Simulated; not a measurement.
This cell was written in a non-standard basis with a shifted origin.

```
Al
1.0
   -0.32746     3.97426    -1.51217
   -1.20693    -3.30487    -2.41035
   -5.34317    -3.95438    -3.22169
Al
2
Direct
  0.39441   0.96159   0.33849
  0.64441   0.21159   0.58849
```

Task: Determine the space group and list the independent atoms.

Result: Cubic, point group m-3m, Pearson symbol cF8, diamond structure; the primitive cell holds 2 atoms. Sites, in one of the equivalent choices of origin:

Space group Fd-3m, origin choice 1 (No. 227); a = b = c = 6.0314 Å, α = β = γ = 90.00°

```tsv
atom	site	symmetry	x	y	z
Al	8a	-43m	0.0000	0.0000	0.0000
```

The structure was relaxed: r2SCAN, not spin-polarised, no dispersion term. This is a model phase: the elements were set into a structure type, and it need not exist. By spglib and pymatgen, symprec 0.01 Å.
